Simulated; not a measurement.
TlI in space group Cmcm (No. 63; Tl on 4c, I on 4c) at seven volumes, the unnamed program at the PBE level (PAW), shape and atoms relaxed at each. One row is withheld.

```json
[
 {"V (Å³/atom)": "38.629", "P (GPa)": "?"},
 {"V (Å³/atom)": "39.903", "P (GPa)": "0.73"},
 {"V (Å³/atom)": "41.176", "P (GPa)": "0.31"},
 {"V (Å³/atom)": "42.450", "P (GPa)": "0.00"},
 {"V (Å³/atom)": "43.723", "P (GPa)": "-0.20"},
 {"V (Å³/atom)": "44.997", "P (GPa)": "-0.29"},
 {"V (Å³/atom)": "46.270", "P (GPa)": "-0.29"}
]
```

Fit the shown pressures and predict the withheld one.

P = (3/2)B₀(x^(7/2) − x^(5/2))[1 + (3/4)(B′ − 4)(x − 1)] with x = (V₀/V)^(2/3). Least squares on the six rows gives V₀ = 42.421 Å³/atom, B₀ = 7.9 GPa, B′ = 15.31. At V = 38.629, x = 1.0644 and P = 1.38 GPa. The run itself gave 1.27 GPa.

The workflow started from a Materials Project entry (that database holds measured and hypothetical structures alike); the Crystallography Open Database files this formula in space group No. 63, but the cells were not matched. Its standing as an ambient phase is unchecked. Symmetry was held in the PBE relaxation; its stability against distortions is not shown here. A crystal of weakly bound layers computed without a dispersion correction: the cell and the soft elastic constants depend strongly on that. Scalar-relativistic: spin–orbit coupling is off unless named, which matters more the heavier the elements.

Potentials: the later of the program's two PAW sets.
